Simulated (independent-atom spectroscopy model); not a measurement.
**Microprobe k-ratios of ScAg₄**

Material: ScAg₄, density 9 g/cm³ (from a cell in the Crystallography Open Database). k-ratios are calculated against notional pure-element standards by Monte Carlo with 8000 tracks; absorption is included, secondary fluorescence is not, and H to Be give no line.

Beam 15 keV at normal incidence, take-off angle 40°.

```csv
line,mass share (%),k-ratio,k / mass fraction,escaping fraction,mean depth (nm)
Sc Kα,9.4,0.0859,0.91,0.78,170
Ag Lα,90.6,0.891,0.98,0.89,180
```

Run: 0.60 s of CPU time on 1 thread of Intel(R) Xeon(R) Processor @ 2.60GHz (shared host), peak memory 0.87 GiB. The time includes the standards where they had not yet been cached.
